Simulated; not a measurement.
**Relaxing a structure of Mg2Ge**

The start is a relaxed Mg2Ge cell with every coordinate shifted by Gaussian noise of σ = 0.3 Å. The cell and all atomic positions are relaxed at zero pressure with PBEsol (plane waves to 420 eV, PAW, scalar-relativistic). The first steps use a coarse 6×6×6 k-mesh.

Starting cell:
```yaml
crystal:
  lattice:
    - [0.00000, 3.18260, 3.18260]
    - [3.18260, 0.00000, 3.18260]
    - [3.18260, 3.18260, 0.00000]
  atoms:
    - { symbol: Ge, position: [0.02271, 0.02748, 0.02925] }
    - { symbol: Mg, position: [0.23687, 0.24566, 0.30923] }
    - { symbol: Mg, position: [0.66119, 0.69107, 0.90743] }
```

### Question
How large is the pressure on the unrelaxed cell, and of which sign?

### Answer
+4.2 GPa (positive: the cell is compressed).

### Question
How much energy is released per atom?

### Answer
0.23 to 0.24 eV/atom (the two k-meshes of the run give this range).

### Question
Is the parent structure recovered?

### Answer
It relaxes back to the parent, Fm-3m (No. 225).

### Question
How do the shortest distances between atoms change?

### Answer
The closest pairs of elements (up to four, under 3.6 Å), start → end: Ge–Mg 2.40 → 2.76 Å; Mg–Mg 2.77 → 3.18 Å.

It ends as:

```cif
data_Ge4Mg8
_chemical_formula_sum 'Ge4 Mg8'
_space_group_name_H-M_alt 'Fm-3m'
_space_group_IT_number 225
_space_group_name_Hall '-F 4 2 3'
_cell_length_a 6.36516
_cell_length_b 6.36516
_cell_length_c 6.36516
_cell_angle_alpha 90.000
_cell_angle_beta 90.000
_cell_angle_gamma 90.000
loop_
_atom_site_label
_atom_site_type_symbol
_atom_site_symmetry_multiplicity
_atom_site_Wyckoff_symbol
_atom_site_fract_x
_atom_site_fract_y
_atom_site_fract_z
_atom_site_occupancy
Ge1 Ge 4 b 0.50000 0.50000 0.50000 1
Mg1 Mg 8 c 0.25000 0.25000 0.25000 1
```
(The calculation used a cell of 3 atoms; values per cell refer to that cell.)

Final values are on a 13×13×13 k-mesh of the relaxed cell. No spin polarisation in the result.
